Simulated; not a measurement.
## Is this Si2SnB3 stable against decomposition?

Level of theory: DFT PBE, scalar-relativistic, plane waves, PAW. Settings: cutoff 420 eV, Γ-centred meshes spaced at most about 0.3 Å⁻¹, and about 0.25 Å⁻¹ or finer for metals (2π included), Gaussian smearing. No spin polarisation.

Formation energies are uncorrected and refer to the elements' standard structures at the same level. The references include grey tin.

All energies are static (0 K, no zero-point motion).

The competitors are the elements and 2 reference phases of this chemical system (from databases or known types: SiB3, SiB6), relaxed at the same level; other known phases may be missing.

The candidate was reached from: LaAl2Ag3 type (Cmmm).

Space group Cmmm (No. 65). a = 5.313 Å, b = 9.593 Å, c = 2.945 Å, α = 90.00°, β = 90.00°, γ = 90.00°
```csv
atom,site,symmetry,x,y,z
Si,4f,..2/m,0.7500,0.2500,0.5000
Sn,2a,mmm,0.0000,0.0000,0.0000
B,4i,m2m,0.0000,0.4035,0.0000
B,2c,mmm,0.5000,0.0000,0.5000
```

The lowest competing mixture at this composition:

| phase | space group | source | share of atoms | ΔE_f (eV/atom) |
| --- | --- | --- | --- | --- |
| Si | - | element | 0.1667 | -0.0007 |
| Sn | - | element | 0.1667 | 0.000 |
| SiB3 | Imma (No. 74) | Materials Project | 0.6667 | -0.040 |

The lowest database cell of Si (-0.0007) lies slightly below the reference, hence the non-zero entry.

Q: What are the hull's energy here, the candidate's formation energy and its margin?

A: The hull lies at -0.027 eV/atom, the weighted sum of the last column. The candidate has 0.705 eV/atom, which is 0.73 eV/atom above it. The candidate matches no cell in the subsets of the Crystallography Open Database and the Materials Project at hand. The margin is far too high for a likely synthesis. It holds B–B chains (shortest 1.74 Å).
